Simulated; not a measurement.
Will Ti and Hf mix in Ti?

Method: DFT PBEsol, scalar-relativistic, plane waves, PAW. Run with 420 eV cutoff, 8×8×8 k-mesh, Gaussian smearing of 0.10 eV, no spin polarisation.

The relaxed crystal:

```xyz
6
Lattice="2.0279 -4.0558 -2.0279 4.0558 -2.0279 2.0279 -2.0279 -4.0558 2.0279" Properties=species:S:1:pos:R:3 pbc="T T T"
Ti    2.0279   -6.0838    0.0000
Ti    4.0558   -4.0558    0.0000
Ti    0.0000   -4.0558    0.0000
Ti    2.0279   -2.0279    0.0000
Ti    2.0279   -4.0558    2.0279
Ti    0.0000    0.0000    0.0000
```

Hf takes some of the 6 Ti sites (atoms counted from 1 above); cell and atoms relax within the symmetry of each ordered start. Mixing energies are taken at zero smearing, per mixed site, over the two end members in this structure (Fm-3m (225); 16.68 and 21.56 Å³/atom), which needn't be the usual structure of either.

Spin-orbit coupling is left out, which matters for the bands and energies of heavy elements.


```tsv
x(Hf)	sites with Hf	ΔH (meV/site)
0.333	1 5	34.9
0.500	1 2 3	28.8
0.667	1 2 3 5	34.7
0.833	1 2 4 5 6	17.1
```

Question: Read these as a regular solution, ΔH = Ω x(1 − x). What Ω does each fraction give, and does one Ω describe them?

Answer:
| x(Hf) | x(1 − x) | Ω (meV) | ideal entropy (k_B/site) |
| --- | --- | --- | --- |
| 0.333 | 0.2222 | 157 | 0.637 |
| 0.500 | 0.2500 | 115 | 0.693 |
| 0.667 | 0.2222 | 156 | 0.637 |
| 0.833 | 0.1389 | 123 | 0.451 |

A least-squares fit gives Ω = 139 meV. The values spread by 42 meV, so the parabola is a rough summary: ordered cells differ in their arrangement as well as their fraction, and the curve can be lopsided.

Question: What does that say about mixing at finite temperature?

Answer: Ω > 0 means a miscibility gap at low temperature. With ideal entropy the free energy Ωx(1 − x) + k_BT[x ln x + (1 − x) ln(1 − x)] loses its double well at T_c = Ω/2k_B = 810 K. At 1000 K the spinodal, x(1 − x) = k_BT/2Ω, has no solution, so the solution is stable at all fractions. The end members differ by 8.9 % in mean lattice spacing, so strain energy is a likely large part of Ω. The estimate takes small ordered cells for a random alloy and leaves out vibrations, short-range order, melting and other structures, so it gives a scale, not a phase diagram.

Cost: 6 runs of about 26 core-minutes in all, on Intel Xeon Platinum 8488C (Sapphire Rapids) (shared hosts).